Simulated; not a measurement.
AlN:
```cif
data_AlN
_chemical_formula_sum 'Al1 N1'
_space_group_name_H-M_alt 'P4/mmm'
_space_group_IT_number 123
_space_group_name_Hall '-P 4 2'
_cell_length_a 2.68078
_cell_length_b 2.68078
_cell_length_c 3.84360
_cell_angle_alpha 90.000
_cell_angle_beta 90.000
_cell_angle_gamma 90.000
loop_
_atom_site_label
_atom_site_type_symbol
_atom_site_symmetry_multiplicity
_atom_site_Wyckoff_symbol
_atom_site_fract_x
_atom_site_fract_y
_atom_site_fract_z
_atom_site_occupancy
Al1 Al 1 c 0.50000 0.50000 0.00000 1
N1 N 1 a 0.00000 0.00000 0.00000 1
```

This is the PBE+D3(BJ)-relaxed structure.

Problem. All from DFT-PBE+D3(BJ) with PAW potentials, unless another level is named. Estimate the static dielectric constant ε0 (ions relaxed, cell fixed).

Solution. 9.49 (xx = yy), 4.95 (zz).

Problem. Next, the electronic dielectric constant ε∞ (DFPT)?

Solution. 5.10 (xx = yy), 3.65 (zz).

Problem. Predict the Born charges (a third of the trace).

Solution. Al +2.55, N -2.55 e.

Problem. Give the Bader charges.

Solution. Al +2.44, N -2.44 e.

A made-up cell: these elements were put on the sites of a structure type; neither database checked (COD, Materials Project) lists it. It is not the phase usual at ambient conditions (wurtzite, space group No. 186). The PBE+D3(BJ) relaxation kept the symmetry of its start. At this level the phase is dynamically unstable (imaginary phonons).

Potentials: the later of the program's two PAW sets.
